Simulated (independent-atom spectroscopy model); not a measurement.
Photoelectron survey of BaSbPt

Material: BaSbPt, density 8.37 g/cm³ (from a DFT-relaxed cell). Simulated survey. Each area is atoms × Dirac-Hartree-Slater cross section × dipole angular factor (unpolarised light) × TPP-2M mean free path, with flat transmission and tabulated elemental binding energies, so there are no chemical shifts. The TPP-2M gap parameter is set to 0, which shortens the paths if the solid is an insulator. At this photon energy non-dipole terms are ignored and TPP-2M is extrapolated. Listed are full shells bound by more than 14 eV, with kinetic energy above 150 eV and area above 1 % of the strongest (a doublet is listed only if both partners pass the cuts on binding and kinetic energy, and then whole if its stronger partner passes 1 %); Auger lines and the 2s levels of N, O and F are left out, and shallow levels are bands in real solids.

Conditions: photon energy 9251.7 eV, 90° between source and analyser.

```
binding energy (eV)  assignment  relative intensity
               51.7    Pt 5p3/2                 4.2
               65.3    Pt 5p1/2                 2.6
               71.2    Pt 4f7/2                 1.1
               74.5    Pt 4f5/2                0.95
               89.9    Ba 4d5/2                 1.5
               92.6    Ba 4d3/2                 1.2
               95.6       Sb 4p                 6.0
              101.7       Pt 5s                 2.8
              153.2       Sb 4s                 3.9
              178.6    Ba 4p3/2                 6.4
              192.0    Ba 4p1/2                 3.7
              253.5       Ba 4s                 5.5
              314.6    Pt 4d5/2                13.7
              331.6    Pt 4d3/2                10.8
              519.4    Pt 4p3/2                24.5
              528.2    Sb 3d5/2                 4.2
              537.5    Sb 3d3/2                 3.1
              609.1    Pt 4p1/2                14.2
              725.4       Pt 4s                13.2
              766.4    Sb 3p3/2                19.5
              780.5    Ba 3d5/2                 7.9
              795.7    Ba 3d3/2                 5.9
              812.7    Sb 3p1/2                11.2
              940.0       Sb 3s                17.0
             1063.0    Ba 3p3/2                28.6
             1137.0    Ba 3p1/2                16.4
             1293.0       Ba 3s                21.3
             2122.0    Pt 3d5/2                56.6
             2202.0    Pt 3d3/2                43.8
             2645.0    Pt 3p3/2                84.2
             3027.0    Pt 3p1/2                45.2
             3296.0       Pt 3s                36.2
             4132.0    Sb 2p3/2                81.7
             4380.0    Sb 2p1/2                45.6
             4698.0       Sb 2s                50.7
             5247.0    Ba 2p3/2               100.0
             5624.0    Ba 2p1/2                54.0
             5989.0       Ba 2s                46.8
```

Task: How do the shares of the listed intensity compare with the atomic fractions?

Result: Pt: 39.5 % of the intensity, 33.3 % of the atoms; Ba: 33.4 % of the intensity, 33.3 % of the atoms; Sb: 27.1 % of the intensity, 33.3 % of the atoms. Subshell cross sections and mean free paths differ from peak to peak.
